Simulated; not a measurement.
ZnF$_{2}$ (rutile, space group No. 136) at seven volumes, r²SCAN (plane waves, PAW), shape and atoms relaxed at each. One row is withheld.

```
V (Å³/atom)  P (GPa)  gap on the k-mesh (eV)
-----------  -------  ----------------------
10.490         13.79                    4.39
10.836             ?                       ?
11.182          3.82                    4.30
11.528          0.00                    4.28
11.874         -3.15                    4.27
12.220         -5.70                    4.27
12.565         -7.70                    4.24
```

Fit the shown pressures and predict the withheld one.

P = (3/2)B₀(x^(7/2) − x^(5/2))[1 + (3/4)(B′ − 4)(x − 1)] with x = (V₀/V)^(2/3). Least squares on the six rows gives V₀ = 11.528 Å³/atom, B₀ = 113 GPa, B′ = 5.38. At V = 10.836, x = 1.0421 and P = 8.26 GPa. The run itself gave 8.38 GPa.

Do the same for the gap.

A parabola in y = ln(V/V₀) gives E_g = 4.28 + (-0.7)y + (4)y² eV; at y = -0.0619 that is 4.34 eV. The run gave 4.34 eV.

Space group P4_2/mnm (rutile). Symmetry was held in the r²SCAN relaxation.

Potentials: the later of the program's two PAW sets.
